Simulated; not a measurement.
C in space group P6_222 (No. 180; C on 3c) under volume change, r²SCAN (plane waves, PAW), shape and atoms relaxed at each volume.

```
V (Å³/atom)  E − E(relaxed) (meV/atom)  P (GPa)  gap on the k-mesh (eV)
-----------  -------------------------  -------  ----------------------
4.973                             70.5    49.48                    2.05
5.137                             29.8    30.54                    2.12
5.301                              7.1    14.17                    2.18
5.465                              0.0     0.00                    2.24
5.629                              6.4   -12.25                    2.30
5.793                             24.5   -22.84                    2.34
5.957                             52.7   -31.99                    2.39
```

Task: What does a third-order Birch–Murnaghan fit give for V₀, B₀ and B′?

Result: V₀ = 5.47 Å³/atom, B₀ = 438 GPa, B′ = 3.8.

Task: How does the gap respond to pressure near equilibrium?

Result: dE_g/d ln V ≈ 1.9 eV, so dE_g/dP = −(dE_g/d ln V)/B₀ ≈ -4.2 meV/GPa (for the gap sampled on this mesh).

The start of the workflow was typed in or built on a structure type; neither database checked (COD, Materials Project) lists it. It is not the phase usual at ambient conditions (space group No. 194, 227). Symmetry was held in the r²SCAN relaxation; whether a distortion lowers the energy is not shown.

Potentials: the earlier of the program's two PAW sets. The files were generated under PBE; for other functionals the program regenerates the frozen cores, and for LDA and PBEsol the local potential too.
